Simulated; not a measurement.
### Question
Each is relaxed and computed with r²SCAN+D4 (plane waves, PAW). Which is the only metal?
A. BN, P6/mmm (B on 1b, N on 1a)
B. KC8, P6/mmm (C on 6l, C on 2c, K on 1b)
C. SiC, P6_3/mmc (Si on 2c, C on 2d)
D. C3H, P6/mmm (C on 6l, C on 6l, H on 6l, C on 6l)

### Answer
B, KC8, P6/mmm (C on 6l, C on 2c, K on 1b). KC8: metal; C3H: gap 1.92 eV (indirect); BN: gap 3.02 eV (indirect); SiC: gap 0.33 eV (indirect). Constructed cells: KC8 (graphite intercalated with K, with the K layers stacked directly above each other, whereas real KC8 staggers them); C3H (a hypothetical framework of benzene rings joined by acetylene links, in stacked sheets). Typed or built starts, not in the databases checked: BN, P6/mmm (B on 1b, N on 1a); SiC, P6_3/mmc (Si on 2c, C on 2d). Not the usual ambient phase: BN, P6/mmm (B on 1b, N on 1a); SiC, P6_3/mmc (Si on 2c, C on 2d). Unstable at this level: BN, P6/mmm (B on 1b, N on 1a). All cells were relaxed under the symmetry of their starts (and spin orders); stability against distortions was not tested throughout.

Potentials: the later of the program's two PAW sets.
